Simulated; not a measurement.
Si$_{3}$N$_{4}$ (Fd-3m), relaxed and computed with several functionals (plane waves, PAW).

```
functional  a (Å)  gap (eV)  ΔH_f (eV/atom)  B₀ by P(V) fit (GPa)  K_Hill (GPa)  G_Hill (GPa)    ε∞    ε0  highest Γ mode, no LO–TO term (cm⁻¹)  Θ_D (K)
----------  -----  --------  --------------  --------------------  ------------  ------------  ----  ----  ------------------------------------  -------
r²SCAN      7.730      4.03           -1.11                   321           322           274  4.90  12.0                                   981     1340
PBEsol      7.744      3.29           -1.14                   307           308           254  5.31  12.6                                   954     1290
LDA         7.691      3.36           -1.34                   321           322           265  5.21  12.3                                   972     1310
```

All cells were relaxed under the symmetry of their starts (and spin orders); stability against distortions was not tested throughout.

Potentials: the later of the program's two PAW sets.

The program is a plane-wave DFT code.

Formation energies count from the lowest solids of the elements computed at the same level, not from gases.
